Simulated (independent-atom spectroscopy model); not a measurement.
Computed as the mass-weighted sum of elemental attenuation coefficients from the Elam tables. Densities come from database cells, mostly DFT-relaxed, and some compounds are hypothetical. Photon energy 15 keV.

Q: Order these materials by narrow-beam half-value layer (mm), smallest first.
A. Dy₅SbPd₂ (9.385 g/cm³)
B. Ta₃W (17.302 g/cm³)
C. DyN (9.935 g/cm³)
D. Ta₃Co₃C (13.444 g/cm³)
E. ZrNbFe₄ (7.886 g/cm³)
F. Rb₂WCl₆ (3.819 g/cm³)

A: B (0.00296), D (0.00451), C (0.00745), A (0.00878), E (0.0205), F (0.0316).
